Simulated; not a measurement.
# SnTe and its competing phases

Level of theory: DFT PBE, scalar-relativistic, plane waves, PAW. All cells share a 420 eV cutoff and Γ-centred k meshes spaced at most about 0.3 Å⁻¹ (about 0.25 or finer for metals, 2π included). No spin polarisation.

Energies over the elements count from the elements' standard structures at the same level, with no fitted energy shifts. The references include grey tin.

Temperature and zero-point effects are left out. These runs have no spin–orbit coupling, which can matter for Te. The reference form of Te is held partly by dispersion forces, which this level lacks.

The competitors are the elements and 3 reference phases of this chemical system (from databases or known types: Sn3Te, SnTe, SnTe3), relaxed at the same level; other known phases may be missing.

The candidate was reached from: random cell.

```cif
data_structure
_symmetry_space_group_name_H-M 'P4/mmm'
_symmetry_Int_Tables_number 123
_cell_length_a 3.1463
_cell_length_b 3.1463
_cell_length_c 6.3540
_cell_angle_alpha 90.000
_cell_angle_beta 90.000
_cell_angle_gamma 90.000
_cell_volume 62.90
loop_
_atom_site_label
_atom_site_type_symbol
_atom_site_symmetry_multiplicity
_atom_site_Wyckoff_symbol
_atom_site_fract_x
_atom_site_fract_y
_atom_site_fract_z
_atom_site_occupancy
Sn1 Sn 1 b 0.00000 0.00000 0.50000 1
Te1 Te 1 a 0.00000 0.00000 0.00000 1
```

Task: Is it stable, and against what?

Result: Not the lowest form: another structure of the same formula lies lower. Its formation energy is -0.028 eV/atom. The lowest competing phase at this composition is this:

```json
{"phase": "SnTe", "space group": "Fm-3m (No. 225)", "source": "Materials Project", "share of atoms": "1.0000", "ΔE_f (eV/atom)": "-0.288"}
```

The candidate lies 0.26 eV/atom above this phase. The candidate matches no cell in the subsets of the Crystallography Open Database and the Materials Project at hand. The margin is far too high for a likely synthesis.
